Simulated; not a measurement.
FeCo in space group Cmmm (No. 65; Fe on 2c, Co on 2a) at seven volumes, the unnamed program at the PBEsol level (PAW), shape and atoms relaxed at each. One row is withheld.

```
V (Å³/atom)  P (GPa)
-----------  -------
9.932          25.53
10.260         15.65
10.587          7.19
10.915         -0.01
11.242             ?
11.569        -11.33
11.897        -15.72
```

Question: Fit the shown pressures and predict the withheld one.

Answer: Third-order Birch–Murnaghan: P = (3/2)B₀(x^(7/2) − x^(5/2))[1 + (3/4)(B′ − 4)(x − 1)] with x = (V₀/V)^(2/3). Least squares on the six rows gives V₀ = 10.915 Å³/atom, B₀ = 220.4 GPa, B′ = 4.35. At V = 11.242, x = 0.9805 and P = -6.10 GPa. The run itself gave -6.12 GPa.

The first step of the workflow began from a Materials Project structure, measured or hypothetical; the Crystallography Open Database copy checked does not list it. With Fe and Co taken as one species the cell has the higher symmetry Im-3m, so it may be an ordered model of a mixed-site phase. It is not the phase usual at ambient conditions (space group No. 221). Symmetry was held in the PBEsol relaxation; its stability against distortions is not shown here. Magnetic state: ferromagnetic, chosen from 5 collinear starts compared on coarse meshes (ties went to the first, and starts can fall back to one state), not a proven ground state.

Potentials: the earlier of the program's two PAW sets. The files were generated under PBE; for other functionals the program regenerates the frozen cores, and for LDA and PBEsol the local potential too.
